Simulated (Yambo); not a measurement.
Input:

```xyz
4
Lattice="3.8607 0.0000 0.0000 0.0000 3.8607 0.0000 0.0000 0.0000 5.4467" Properties=species:S:1:pos:R:3 pbc="T T T"
Al     1.9304     1.9304     2.7233
P      0.0000     1.9304     1.3610
P      1.9304     0.0000     4.0857
Ga     0.0000     0.0000     0.0000
```

Workflow: norm-conserving PBE (stringent potentials; Quantum ESPRESSO, 114 Ry, without SOC), then G0W0 in Yambo (4×4×2 Γ-centred k mesh, bands 5 to 354 and a 15 Ry block in the screening, 354 bands in G with the Bruneval-Gonze terminator, plasmon pole fitted at 27.2 eV).

Problem. Give the PBE and G0W0 gaps between the band edges found on this mesh, and say where the edges lie.

Solution. Edges: Γ → M. PBE: 1.62 eV; G0W0: 2.34 eV. Nearest settings tried, and what they do to the gap: 185 bands in G: +1 meV; 185 bands in W, 185 bands in G: -28 meV; 9 Ry block (261 vectors against 553): -53 meV. Not varied: mesh. So the settings aren't converged at that level. Spin-orbit splittings are left out.

Geometry relaxed with PBEsol.

The structure is a Materials Project entry; no match was found in the copy of COD used, and its stability was not checked.
